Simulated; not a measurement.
AcBi in the CsCl-type structure

Level of theory: DFT, r²SCAN, scalar-relativistic, no spin polarisation; plane waves to 600 eV with PAW datasets, Γ-centred 8×8×8 mesh, 0.05 eV Gaussian smearing; PAW files: the program's generated set soft_2.

```
Ac Bi
1.0
     4.18114    0.00000    0.00000
     0.00000    4.18114    0.00000
     0.00000    0.00000    4.18114
Ac Bi
1 1
Direct
  0.00000 0.00000 0.00000
  0.50000 0.50000 0.50000
```

The structure was built from a prototype; whether the compound forms in it isn't claimed.

Path: Γ–X–M–Γ–R–X | R–M, with Γ = (0.000, 0.000, 0.000), X = (0.000, 0.500, 0.000), M = (0.500, 0.500, 0.000), R = (0.500, 0.500, 0.500) in reciprocal vectors of the calculation's cell.

Is it a metal or an insulator, and if it has a gap, where are the band edges on this path?

A metal: bands cross the Fermi level.

Levels between -3 and 5 eV from the Fermi level at the path's named points:
| point | below E_F (eV) | above E_F (eV) |
| --- | --- | --- |
| Γ | -0.44 -0.44 | 0.10 0.10 0.10 1.70 4.00 4.00 4.00 4.38 4.38 4.38 |
| X | -0.89 -0.89 | 0.20 2.92 3.92 4.24 4.33 4.33 4.84 |
| M | -2.18 -2.18 -0.39 | 0.57 2.10 2.11 2.11 4.07 4.07 |
| R |  | 3.94 3.94 3.94 |

Formal charges Ac³⁺, Bi³⁻ balance and leave closed shells on every ion, yet the run finds no gap: the anions' valence bands overlap the cations' empty bands by 0.3 eV on the mesh. Semilocal functionals make gaps too small, by up to about 1 eV in such compounds, so the real crystal may have a narrow gap or be a semimetal.

For elements this heavy, spin–orbit coupling would shift levels and gaps; it isn't included here.

The r2SCAN single point behind this (2 atoms in its input) took 31 s (wall time) on 2 threads (processor not recorded). The program was a development build.
